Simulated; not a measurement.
```cif
data_Nb8
_chemical_formula_sum 'Nb8'
_space_group_name_H-M_alt 'Fd-3m :1'
_space_group_IT_number 227
_space_group_name_Hall 'F 4d 2 3 -1d'
_cell_length_a 5.90373
_cell_length_b 5.90373
_cell_length_c 5.90373
_cell_angle_alpha 90.000
_cell_angle_beta 90.000
_cell_angle_gamma 90.000
loop_
_atom_site_label
_atom_site_type_symbol
_atom_site_symmetry_multiplicity
_atom_site_Wyckoff_symbol
_atom_site_fract_x
_atom_site_fract_y
_atom_site_fract_z
_atom_site_occupancy
Nb1 Nb 8 a 0.00000 0.00000 0.00000 1
```

**Question.** How many optical modes are there at Γ, of which symmetry, and which show in IR and Raman spectra?

**Answer.** Point group m-3m, 2 atoms in the primitive cell, 6 modes. Γ = T2g + T1u. Acoustic: T1u. IR active: none. Raman active: T2g. Silent: none. (Labels as in phonopy's character tables, standard setting.)

The structure was relaxed: PBE, not spin-polarised, no dispersion term. These elements were put into this structure type; it need not be a real phase. By spglib and pymatgen, symprec 0.01 Å.
